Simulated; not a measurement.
Data:

Fe₃Si:
```xyz
8
Lattice="2.8086 0.0000 0.0000 0.0000 2.8086 0.0000 0.0000 0.0000 10.7621" Properties=species:S:1:pos:R:3 pbc="T T T"
Fe     1.4043     1.4043     1.3819
Fe     1.4043     1.4043     9.3802
Fe     0.0000     0.0000     0.0000
Si     0.0000     0.0000     8.0716
Fe     1.4043     1.4043     6.7630
Fe     1.4043     1.4043     3.9992
Fe     0.0000     0.0000     5.3811
Si     0.0000     0.0000     2.6905
```
The run is spin-polarised.

This is the PBEsol-relaxed structure.

Question: All from plane-wave PAW PBEsol, unless another level is named. Estimate the magnetic order.

Answer: antiferromagnetic.

Space group P4/mmm. The first step of the workflow began from a Materials Project structure, measured or hypothetical; the Crystallography Open Database copy checked does not list it. COD files the formula under space group No. 225, so this cell is another polymorph or a model. Its standing as an ambient phase is unchecked. Symmetry was held in the PBEsol relaxation, as lowered by the spin order; its stability against distortions is not shown here. Spin order of the final state: antiferromagnetic, chosen from 5 collinear starts compared on coarse meshes (ties went to the first, and starts can fall back to one state), not a proven ground state.

Potentials: the later of the program's two PAW sets.
